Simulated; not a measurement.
MoF3:
```xyz
8
Lattice="2.7173 1.5688 4.7291 -2.7173 1.5688 4.7291 0.0000 -3.1376 4.7291" Properties=species:S:1:pos:R:3 pbc="T T T"
Mo     0.0000     0.0000     7.0936
Mo     0.0000     0.0000     0.0000
F      1.6163    -0.3382     8.2759
F     -1.6163     0.3382     5.9114
F     -1.1010    -1.2306     8.2759
F      1.1010     1.2306     5.9114
F     -0.5152     1.5688     8.2759
F      0.5152    -1.5688     5.9114
```
The run started spin-polarised and ended antiferromagnetic.

Relaxed with PBEsol.

Question: Map the electron localisation function on the plane through (0.500, 0.500, 0.500) spanned by u = [1, -1, 0] and v = [1, 1, -1] in lattice vectors, from PBEsol (plane waves, PAW).

Answer: x is the fraction of u, y of v (the angle between them is 90°; rows are the nearest grid lines); atoms in the plane: Mo at (0.00, 0.00), Mo at (0.00, 0.50), F at (0.91, 0.25), F at (0.09, 0.75).
```
|:+%@#=.....      .....=#@%+:|
|%%@@#=:.        ......:*@@@%|
|#***=-..        ......:+%@@#|
|....:..          ...  .:-::.|
|%@@@@%#+:               .:+%|
|@@%%@@@#=.              .=%@|
|@%++%@@%+-              -*@@|
|@@@@@@%*-.              .-#@|
|.:-==-:.              ..:...|
|:......         .......-==-:|
|%#%%*=:.        ......:+%@@%|
|-+%@%=:..        .....-#@%+-|
|-+%@#-.....        ..:=%@%+-|
|%@@%+:......        .:=*%%#%|
|:-==-.......         ......:|
|...:..              .:-==-:.|
|@#-.              .-*%@@@@@@|
|@@*-              -+%@@%++%@|
|@%=.              .=#@@@%%@@|
|%+:.               :+#%@@@@%|
|.::-:.  ...          ..:....|
|#@@%+:......        ..-=***#|
|%@@@*:......        .:=#@@%%|
|:+%@#=.....      .....=#@%+:|
```
Scale: ten equal steps from 0.001 (start of ' ') to 0.828 (end of '@'), in the order ' .:-=+*#%@'; x runs from 0.000 to 1.00, y from 0.000 (bottom) to 1.00 (top).

The density is the valence pseudo-density with augmentation charge, so density and ELF within about 1 Å of a nucleus are not all-electron values.

Space group R-3c. The workflow started from a Materials Project entry (that database holds measured and hypothetical structures alike); the Crystallography Open Database files this formula in space group No. 167, but the cells were not matched. Whether it is the stable phase at ambient conditions was not checked. Symmetry was held in the PBEsol relaxation, as lowered by the spin order; whether a distortion lowers the energy is not shown. The final state is antiferromagnetic, chosen from 5 collinear starts compared on coarse meshes (ties went to the first, and starts can fall back to one state), not a proven ground state. No Hubbard U is applied.

Potentials: the later of the program's two PAW sets.
